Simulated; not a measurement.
K2PdBr4:
```xyz
7
Lattice="7.3430 0.0000 0.0000 0.0000 7.3430 0.0000 0.0000 0.0000 4.2934" Properties=species:S:1:pos:R:3 pbc="T T T"
K      0.0000     3.6715     2.1467
K      3.6715     0.0000     2.1467
Pd     0.0000     0.0000     0.0000
Br     5.6231     5.6231     0.0000
Br     1.7199     1.7199     0.0000
Br     1.7199     5.6231     0.0000
Br     5.6231     1.7199     0.0000
```

Relaxed with PBEsol. Independent-particle spectrum: no excitons, no local fields, no scissors shift; 0.1 eV broadening; ε₁ of the summed bands alone.

**Question.** Tabulate the dielectric function from DFT-PBEsol with PAW potentials.

**Answer.** 

| E (eV) | ε₁ xx | ε₂ xx | ε₁ zz | ε₂ zz |
|---|---|---|---|---|
| 0.0 | 4.43 | 0.00 | 3.02 | 0.00 |
| 0.3 | 4.45 | 0.00 | 3.02 | 0.00 |
| 0.6 | 4.49 | 0.00 | 3.03 | 0.00 |
| 0.9 | 4.58 | 0.00 | 3.05 | 0.00 |
| 1.2 | 4.71 | 0.00 | 3.07 | 0.00 |
| 1.5 | 4.93 | 0.00 | 3.10 | 0.00 |
| 1.8 | 5.27 | 0.05 | 3.13 | 0.00 |
| 2.1 | 5.82 | 0.15 | 3.17 | 0.00 |
| 2.4 | 7.40 | 0.88 | 3.23 | 0.00 |
| 2.7 | 6.87 | 2.61 | 3.30 | 0.00 |
| 3.0 | 4.02 | 4.71 | 3.40 | 0.01 |
| 3.3 | 3.24 | 2.46 | 3.51 | 0.01 |
| 3.6 | 5.97 | 2.05 | 3.67 | 0.01 |
| 3.9 | 4.22 | 4.51 | 3.91 | 0.01 |
| 4.2 | 1.59 | 4.14 | 4.38 | 0.04 |
| 4.5 | 2.41 | 2.68 | 4.92 | 0.85 |
| 4.8 | 1.73 | 3.52 | 4.67 | 1.98 |
| 5.1 | 1.47 | 1.53 | 3.69 | 2.01 |
| 5.4 | 2.16 | 1.43 | 3.67 | 1.78 |
| 5.7 | 2.58 | 1.19 | 3.40 | 1.98 |
| 6.0 | 3.04 | 1.27 | 3.23 | 1.76 |
| 6.3 | 3.42 | 1.37 | 3.41 | 1.64 |
| 6.6 | 3.87 | 2.00 | 3.31 | 2.06 |
| 6.9 | 3.86 | 2.42 | 3.12 | 1.67 |
| 7.2 | 3.78 | 2.69 | 3.57 | 1.38 |
| 7.5 | 3.70 | 3.90 | 4.19 | 1.87 |
| 7.8 | 2.96 | 4.31 | 4.37 | 3.13 |
| 8.1 | 2.31 | 4.16 | 3.66 | 3.31 |
| 8.4 | 1.65 | 4.33 | 3.43 | 4.04 |
| 8.7 | 1.53 | 3.75 | 2.54 | 4.39 |
| 9.0 | 1.15 | 4.16 | 1.58 | 4.45 |
| 9.3 | 0.48 | 4.09 | 1.58 | 3.96 |
| 9.6 | 0.02 | 3.99 | 0.63 | 3.77 |
| 9.9 | -0.84 | 2.67 | 0.35 | 3.44 |
| 10.2 | -0.29 | 2.37 | 0.24 | 2.79 |
| 10.5 | -0.18 | 1.57 | 0.52 | 2.75 |
| 10.8 | 0.40 | 1.60 | -0.34 | 2.87 |
| 11.1 | 0.56 | 1.97 | -0.03 | 1.95 |
| 11.4 | 0.44 | 2.02 | 0.25 | 2.02 |
| 11.7 | 0.36 | 2.04 | -0.06 | 1.78 |
| 12.0 | 0.01 | 1.87 | -0.01 | 1.70 |

**Question.** From ε at 2.7 eV (xx: 6.87 + 2.61i), find n, k, the normal reflectivity and the absorption coefficient.

**Answer.** n = 2.67, k = 0.489, R = 22 %, α = 2kE/ħc = 130000 cm⁻¹.

With all bands, ε∞ without local fields is 4.50 (xx = yy), 3.10 (zz). DFPT, with local fields, gives 3.47 (xx = yy), 2.63 (zz).

Space group P4/mmm. The workflow started from a Materials Project entry (that database holds measured and hypothetical structures alike); the Crystallography Open Database files this formula in space group No. 123, but the cells were not matched. Its standing as an ambient phase is unchecked. Symmetry was held in the PBEsol relaxation; whether a distortion lowers the energy is not shown. No spin polarisation was allowed. Scalar-relativistic: spin–orbit coupling is off unless named, which matters more the heavier the elements.

Potentials: the later of the program's two PAW sets.
